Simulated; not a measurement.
Input:

Sn$_{2}$Au:
```xyz
6
Lattice="0.0000 4.2217 4.2217 4.2217 0.0000 4.2217 4.2217 4.2217 0.0000" Properties=species:S:1:pos:R:3 pbc="T T T"
Sn     5.2771     5.2771     5.2771
Sn     5.2771     3.1662     3.1662
Sn     3.1662     5.2771     3.1662
Sn     3.1662     3.1662     5.2771
Au     2.1108     2.1108     2.1108
Au     0.0000     0.0000     0.0000
```

This is the PBEsol-relaxed structure.

Problem. All from PBEsol (plane waves, PAW), unless another level is named. Give the bulk modulus (Birch–Murnaghan fit).

Solution. 59.6 GPa.

Problem. What about the highest zone-centre frequency?

Solution. 239 cm⁻¹.

Problem. Predict the elastic constants (relaxed ions, GPa).

Solution. C11 = 51.4, C12 = 63.1, C44 = 9.0.

Space group Fd-3m (cubic Laves (MgCu2 type)). The cell is a constructed one: a structure type filled with these elements; neither database checked (COD, Materials Project) lists it. COD files the formula under space group No. 61. Its standing as an ambient phase is unchecked. Symmetry was held in the PBEsol relaxation. At this level the phase is dynamically unstable (imaginary phonons). As this level gives no gap, shear constants depend on the k-mesh and smearing (Fermi–Dirac, 0.1 eV here). As this level gives no gap, phonon frequencies hold no LO–TO term and depend on the k-mesh and smearing (Fermi–Dirac, 0.1 eV here). Scalar-relativistic: spin–orbit coupling is off unless named, which matters more the heavier the elements.

Potentials: the earlier of the program's two PAW sets. The files were generated under PBE; for other functionals the program regenerates the frozen cores, and for LDA and PBEsol the local potential too.
